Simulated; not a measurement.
AlN:
```yaml
crystal:
  lattice:
    - [0.00000, 2.03490, 2.03490]
    - [2.03490, 0.00000, 2.03490]
    - [2.03490, 2.03490, 0.00000]
  atoms:
    - { symbol: Al, position: [0.00000, 0.00000, 0.00000] }
    - { symbol: N, position: [0.50000, 0.50000, 0.50000] }
```

Relaxed with PBE. Special points in fractions of this cell's reciprocal vectors: Γ (0.000, 0.000, 0.000); X (0.500, 0.000, 0.500); U (0.625, 0.250, 0.625); K (0.375, 0.375, 0.750); L (0.500, 0.500, 0.500); W (0.500, 0.250, 0.750).

### Question
List the band energies nearest the valence-band maximum at these points for plane-wave PAW PBE.

### Answer
In eV from the valence-band maximum; about four levels below and three above (degenerate sets whole), none deeper than 8.9 eV; … stands for higher levels left out; points with the same levels are listed once.

```csv
k,below,above
Γ,0.00 0.00 0.00,5.39 …
X,-7.24 -2.74 -2.74,4.44 5.31 13.83
U,-6.39 -5.36 -2.25,5.74 9.13 12.61
L,-8.17 -1.05 -1.05,6.02 10.86 10.86
W,-5.58 -5.58 -3.85,7.91 10.60 10.60
```

Space group Fm-3m (rock salt). This is a known high-pressure phase of the composition, computed here at zero pressure and temperature. The PBE relaxation kept the symmetry of its start; its stability against distortions is not shown here.

Potentials: the earlier of the program's two PAW sets.
